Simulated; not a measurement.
VO2 (rutile, P4_2/mnm) under volume change, PBE (plane waves, PAW), shape and atoms relaxed at each volume.

| V (Å³/atom) | E − E(relaxed) (meV/atom) | P (GPa) |
|---|---|---|
| 9.044 | 68.5 | 26.84 |
| 9.342 | 28.6 | 16.33 |
| 9.641 | 6.7 | 7.44 |
| 9.939 | 0.0 | 0.00 |
| 10.237 | 5.9 | -6.14 |
| 10.535 | 22.1 | -11.06 |
| 10.833 | 46.3 | -14.75 |

### Question
What does a third-order Birch–Murnaghan fit give for V₀, B₀ and B′?

### Answer
V₀ = 9.94 Å³/atom, B₀ = 220 GPa, B′ = 5.5.

This is a known high-temperature phase of the composition, computed here at zero pressure and temperature. The PBE relaxation kept the symmetry of its start; its stability against distortions is not shown here. Spin order of the final state: ferromagnetic, chosen from 5 collinear starts compared on coarse meshes (ties went to the first, and starts can fall back to one state), not a proven ground state. No Hubbard U is applied.

Potentials: the later of the program's two PAW sets.
